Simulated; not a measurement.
Vacancy hop by nudged elastic band: SrGa$_{4}$

The input file (plane waves):

```yaml
crystal:
  lattice:
    - [0.0, 8.875154, 4.1e-07]
    - [8.875154, 0.0, 4.1e-07]
    - [2.21878875, 2.21878875, -5.37206679]
  atoms:
    - { symbol: Sr, position: [-0.00416618, 0.00492854, -0.00063774] }
    - { symbol: Ga, position: [0.19153384, 0.18739518, 0.23647843] }
    - { symbol: Ga, position: [0.37543459, 0.12583583, 0.49832016] }
    - { symbol: Ga, position: [0.12177963, 0.37456553, 0.50451808] }
    - { symbol: Sr, position: [-0.00235836, 0.49929336, -0.00180584] }
    - { symbol: Ga, position: [0.19373313, 0.69607787, 0.23649039] }
    - { symbol: Ga, position: [0.3079031, 0.81136014, 0.75932556] }
    - { symbol: Ga, position: [0.37677473, 0.62324559, 0.50020802] }
    - { symbol: Ga, position: [0.12608195, 0.87300798, 0.49633018] }
    - { symbol: Sr, position: [0.50056441, 0.00190726, 0.00155516] }
    - { symbol: Ga, position: [0.69301161, 0.19335153, 0.23918438] }
    - { symbol: Ga, position: [0.81204282, 0.30812571, 0.75782618] }
    - { symbol: Ga, position: [0.8747366, 0.12361369, 0.49710241] }
    - { symbol: Ga, position: [0.62828103, 0.37619413, 0.50285223] }
    - { symbol: Sr, position: [0.50111432, 0.50276428, 0.00204169] }
    - { symbol: Ga, position: [0.69265239, 0.6919767, 0.23424323] }
    - { symbol: Ga, position: [0.80994578, 0.81245114, 0.75174719] }
    - { symbol: Ga, position: [0.87442597, 0.62322914, 0.50524753] }
    - { symbol: Ga, position: [0.62227025, 0.87413179, 0.49884594] }
kpoints:
  mp_grid: { grid: [2, 2, 3] }
magnetization:
  spin_polarized: false
scf:
  occupations: { method: fermi_dirac, width: 0.05 }
hamiltonian:
  pseudopotentials: { kind: paw }
  xc: pbe
basis:
  ecutwfc: 420
neb:
  images: 3
  relax_end_points: true
  climbing: true
  f_tol: 0.05
  max_iterations: 40
  order_check: false
  final_atoms:
    - { symbol: Sr, position: [-0.00416618, 0.00492854, -0.00063774] }
    - { symbol: Ga, position: [0.19153384, 0.18739518, 0.23647843] }
    - { symbol: Ga, position: [0.37543459, 0.12583583, 0.49832016] }
    - { symbol: Ga, position: [0.31264752, 0.30874614, 0.75847255] }
    - { symbol: Sr, position: [-0.00235836, 0.49929336, -0.00180584] }
    - { symbol: Ga, position: [0.19373313, 0.69607787, 0.23649039] }
    - { symbol: Ga, position: [0.3079031, 0.81136014, 0.75932556] }
    - { symbol: Ga, position: [0.37677473, 0.62324559, 0.50020802] }
    - { symbol: Ga, position: [0.12608195, 0.87300798, 0.49633018] }
    - { symbol: Sr, position: [0.50056441, 0.00190726, 0.00155516] }
    - { symbol: Ga, position: [0.69301161, 0.19335153, 0.23918438] }
    - { symbol: Ga, position: [0.81204282, 0.30812571, 0.75782618] }
    - { symbol: Ga, position: [0.8747366, 0.12361369, 0.49710241] }
    - { symbol: Ga, position: [0.62828103, 0.37619413, 0.50285223] }
    - { symbol: Sr, position: [0.50111432, 0.50276428, 0.00204169] }
    - { symbol: Ga, position: [0.69265239, 0.6919767, 0.23424323] }
    - { symbol: Ga, position: [0.80994578, 0.81245114, 0.75174719] }
    - { symbol: Ga, position: [0.87442597, 0.62322914, 0.50524753] }
    - { symbol: Ga, position: [0.62227025, 0.87413179, 0.49884594] }
```

The command:

```bash
dft run input.yaml --threads 4 --pin off --max-ram 8192MiB --backend cpu --events-out ev --progress --plain --runs-dir out
```

Origin of the cell: a database entry, scaled a little.

The cell is 2×2×1 cells of SrGa4 with one Ga taken out; atom 4 (Ga) hops into the empty site, 2.64 Å away before the end points are relaxed. All atoms were shaken by about 0.02 Å first.

Output (shortened):

```
SCF iter   1: F=—  HF=-70929.444757 eV  Δρ=2.43e-3  dr2=9.10e-2  defer=28
SCF iter   2: F=—  HF=-70929.421481 eV  Δρ=1.36e-3  dr2=1.98e-2  defer=75
SCF iter   3: F=—  HF=-70929.417764 eV  Δρ=6.15e-4  dr2=2.03e-3  defer=75
[… 2 lines left out …]
SCF iter   6: F=—  HF=-70929.416737 eV  Δρ=2.76e-5  dr2=2.73e-6  defer=87
SCF iter   7: F=—  HF=-70929.416737 eV  Δρ=1.34e-5  dr2=7.27e-7  defer=87
SCF iter   8: F=-70929.416737 eV  HF=-70929.416737 eV  Δρ=3.91e-6  dr2=7.46e-8
NEB iter   1: max|band force component| = 7.039e-1 eV/Å  barrier→ = 0.3980 eV  barrier← = 0.3717 eV  Δτ_max = 0.0787 Å  (49 SCF iters)
NEB iter   2: max|band force component| = 2.862e-1 eV/Å  barrier→ = 0.2742 eV  barrier← = 0.2479 eV  CI = image 2  Δτ_max = 0.0668 Å  (25 SCF iters)
NEB iter   3: max|band force component| = 6.791e-2 eV/Å  barrier→ = 0.2431 eV  barrier← = 0.2168 eV  CI = image 2  Δτ_max = 0.0179 Å  (23 SCF iters)
NEB iter   4: max|band force component| = 1.967e-2 eV/Å  barrier→ = 0.2407 eV  barrier← = 0.2144 eV  CI = image 2  Δτ_max = 0.0000 Å  (20 SCF iters)
--- NEB band (5 images, 4 band iterations, 117 SCF iterations, 83 more in tests of the images' electronic states and relaxations of end points) ---
  forward barrier  = 0.240739 eV
  backward barrier = 0.214426 eV
  lagrangian_above_aufbau_ev (what the smearing adds, to first order; not taken off the barriers): saddle image -0.033534 eV, end points -0.018785 and -0.041358 eV
  climbing image's point = of an order that was not read
  energies are F+E_penalty+E_count in eV, relative to image 0
  image     s (Å)  Δ vs image 0  max|band force component| (eV/Å)
      0    0.0000      0.000000                                 —
      1    0.6199      0.110265                          9.339e-3
  *   2    1.2398      0.240739                          1.967e-2
      3    1.8089      0.132610                          1.430e-2
      4    2.3780      0.026313                                 —
```

The converged band:

| image | path over all atoms (Å) | ΔF (eV) | Ga x | y | z (Å) |
| --- | --- | --- | --- | --- | --- |
| 0 | 0.00 | 0.000 | 4.43 | 2.42 | -2.84 |
| 1 | 0.62 | 0.110 | 4.46 | 2.88 | -3.14 |
| 2 | 1.24 | 0.241 | 4.46 | 3.37 | -3.51 |
| 3 | 1.81 | 0.133 | 4.45 | 3.87 | -3.81 |
| 4 | 2.38 | 0.026 | 4.46 | 4.34 | -4.04 |

Highest image (2), forces in eV/Å:

```xyz
19
Lattice="0.000 8.875 0.000 8.875 0.000 0.000 2.219 2.219 -5.372" Properties=species:S:1:pos:R:3:forces:R:3 pbc="T T T" image=2
Sr   -0.071   -0.032   -0.007    0.020    0.007    0.012
Ga    2.307    2.187   -1.136    0.000   -0.001    0.002
Ga    2.209    4.402   -2.668    0.005    0.004   -0.003
Ga    4.457    3.372   -3.512   -0.006   -0.012   -0.012
Sr    4.501   -0.018   -0.073   -0.015    0.005    0.006
Ga    6.565    2.250   -1.323   -0.001    0.002    0.002
Ga    8.866    4.448   -4.109    0.000   -0.009   -0.002
Ga    6.668    4.448   -2.688   -0.006    0.004   -0.010
Ga    8.922    2.250   -2.558    0.001    0.007    0.000
Sr    0.002    4.441    0.005    0.006   -0.005    0.012
Ga    2.265    6.665   -1.246    0.002    0.009    0.004
Ga    4.429    8.993   -4.007   -0.004    0.006   -0.002
Ga    2.232    8.892   -2.644    0.002    0.001    0.002
Ga    4.432    6.461   -2.857   -0.002   -0.004   -0.008
Sr    4.430    4.439    0.024   -0.008   -0.004   -0.004
Ga    6.636    6.664   -1.279   -0.001    0.002    0.000
Ga    8.862    8.894   -4.075    0.006   -0.005   -0.001
Ga    6.647    8.890   -2.663   -0.002    0.000   -0.002
Ga    8.894    6.677   -2.652    0.003   -0.006    0.002
```

Barrier of this path: 0.24 eV forwards, 0.21 eV backwards, after 4 band iterations.

Caveats: no moments, though an odd count or open d shells may carry them; the k mesh is coarse if the cell is a metal; a small cell with a neutral vacancy and no spin, whose shape can make like sites unlike; the cell is held at a rescaled volume, and strain moves barriers; the hop was drawn among near neighbours and need not be the easiest path; few images and a loose tolerance, and neither the top nor the ends were tested for their order.

The run took 7.1 min on 4 threads of Arm Neoverse V1 (shared host), peak memory 2.5 GiB, from the program's own first density.
